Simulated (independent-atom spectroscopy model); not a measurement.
# ErSi₂Ni₂: microprobe k-ratios

Material: ErSi₂Ni₂, density 7.629 g/cm³ (from a cell in the Crystallography Open Database). Simulated microprobe data: single-scattering Monte Carlo (8000 tracks, Dirac elastic cross sections, Joy-Luo stopping), k-ratios against notional pure-element standards, absorption on the way out, no fluorescence or Coster-Kronig feeding. H to Be give no line.

Beam 20 keV at normal incidence, take-off angle 40°.

```csv
line,mass share (%),k-ratio,k / mass fraction,escaping fraction,mean depth (nm)
Er Lα,49.1,0.428,0.87,0.96,280
Si Kα,16.5,0.0796,0.48,0.35,370
Ni Kα,34.4,0.366,1.06,0.96,280
```

Run: 0.85 s of CPU time on 1 thread of Intel(R) Xeon(R) Processor @ 2.60GHz (shared host), peak memory 0.87 GiB. The time includes the standards where they had not yet been cached.
